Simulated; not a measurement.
This input for Ac₂Se (antiCdI2 structure) was spoiled on purpose:

```yaml
crystal:
  lattice:
    - [4.207060768989, 0.0, 0.0]
    - [-2.103530384495, 3.643421501209, 0.0]
    - [0.0, 0.0, 7.3311166855]
  atoms:
    - { symbol: Ac, position: [0.3333333333333, 0.6666666666667, 0.2662896078] }
    - { symbol: Ac, position: [0.6666666666667, 0.3333333333333, 0.7337103922] }
    - { symbol: Se, position: [0.0, 0.0, 0.0] }
basis:
  ecutwfc: 600
  ecutrho_ratio: 5
kpoints:
  mp_grid: { grid: [8, 8, 4] }
hamiltonian:
  xc: pbesol
scf:
  occupations: { method: gaussian, width: 0.05 }
  max_iter: 5
output:
  forces: true
  stress: true
```

Launched as:
```sh
dft run input.yaml --threads 4 --pin off --max-ram 4096MiB --backend cpu --events-out ev --progress --plain --runs-dir out
```

What is wrong with it?

Too few SCF iterations. Against the sound input: scf.max_iter: 5.

What the program printed:

SCF trace (energy estimate counted from the last row):
```tsv
iteration	ΔE (eV)	density residual (eV)
1	-8.058	5.04e1
2	-2.372	9.83e0
3	-0.252	9.64e-1
4	-0.020	1.03e-1
5	0.000	1.24e-2
```

```
Error: did not converge after 5 iterations: dr2 = 1.24e-2 (threshold 1.12e-7), under the density mixer `msr1`, which `scf.mixing.algorithm: auto` chose by the deck's other keys (type `scf.mixing.algorithm: msr1` to keep it); raise `scf.max_iter`, which need not help a stalled SCF, or adjust the mixing (`scf.mixing`) or, under a smearing, its width (`scf.occupations.width`, in either direction: another width is another result); this SCF holds its density and magnetisation to the symmetry operations that it keeps, and cannot end on a state that breaks one of them: if the state sought breaks one, re-run with `crystal.symmetry.detect: false`, without `crystal.symmetry.time_reversal: true`, on a non-collinear deck whose state breaks time reversal, with `crystal.symmetry.time_reversal: false` beside it (there exact exchange or a DFT+U term alone can polarise the run; a magnetic state wants starting …
```

The run ended without convergence. Run time: 4.1 s on 4 threads of Arm Neoverse V1, on a shared host, peak memory 0.73 GiB. The run before the change (PBEsol, 600 eV, 8×8×4 mesh) gave:

```tsv
run	P (GPa)	gap on the mesh (eV)	cell moment (μB)	largest force component (eV/Å)
sound	0.0	metal	–	0.002
```

This is a trial structure made by placing the elements on a prototype's sites, so it needn't be the stable form.
